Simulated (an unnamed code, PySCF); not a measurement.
## What different calculations give for O3S (SMILES O=S(=O)=O)

```
quantity                             value                                                                                         level  conditions
--------------------------  --------------  --------------------------------------------------------------------------------------------  ----------
dipole moment                       0.00 D                                                                          HF/def2-TZVPD, PySCF         [1]
dipole moment                       0.00 D                                                                          HF/def2-TZVPD, PySCF         [2]
dipole moment                       0.00 D                                                                         PBE/def2-TZVPD, PySCF         [1]
dipole moment                       0.00 D                                                                         PBE/def2-TZVPD, PySCF         [2]
highest occupied level           -14.70 eV                                                                          HF/def2-TZVPD, PySCF         [2]
highest occupied level           -14.68 eV                                                                          HF/def2-TZVPD, PySCF         [1]
highest occupied level            -8.29 eV                                                                         PBE/def2-TZVPD, PySCF         [1]
highest occupied level            -8.29 eV                                                                         PBE/def2-TZVPD, PySCF         [2]
mean static polarisability      25.8 bohr³                                                                          HF/def2-TZVPD, PySCF         [2]
mean static polarisability      25.5 bohr³                                                                          HF/def2-TZVPD, PySCF         [1]
mean static polarisability      29.2 bohr³                                                                         PBE/def2-TZVPD, PySCF         [1]
mean static polarisability      29.5 bohr³                                                                         PBE/def2-TZVPD, PySCF         [2]
orbital gap                       15.32 eV                                                                          HF/def2-TZVPD, PySCF         [1]
orbital gap                       15.31 eV                                                                          HF/def2-TZVPD, PySCF         [2]
orbital gap                        4.53 eV                                                                         PBE/def2-TZVPD, PySCF         [2]
orbital gap                        4.59 eV                                                                         PBE/def2-TZVPD, PySCF         [1]
atomisation energy          346.8 kcal/mol  CCSD(T)/CBS(cc-pV(Q+d)Z,cc-pV(5+d)Z) + [CCSDT(Q) - CCSD(T)]/cc-pV(D+d)Z + core + X2C, unnamed        [3]
atomisation energy De        1434.8 kJ/mol                                                  CCSD(T)/CBS(cc-pV(T+d)Z,cc-pV(Q+d)Z), unnamed        [4]
dipole moment                        0.0 D                                 measured (NIST CCCBDB, as tabulated in the package chemicals)         [5]
```

[1] gas phase, geometry ωB97X-D3(BJ)/def2-TZVP. [2] gas phase, geometry B3LYP-D3(BJ)/def2-TZVP. [3] electronic, to ground-state atoms. No spin-orbit coupling. [4] geometry B3LYP-D3(BJ)/def2-TZVP (unnamed code). Frozen core, no spin-orbit coupling. [5] gas phase.

Levels differ between rows, so values are not all on one footing.
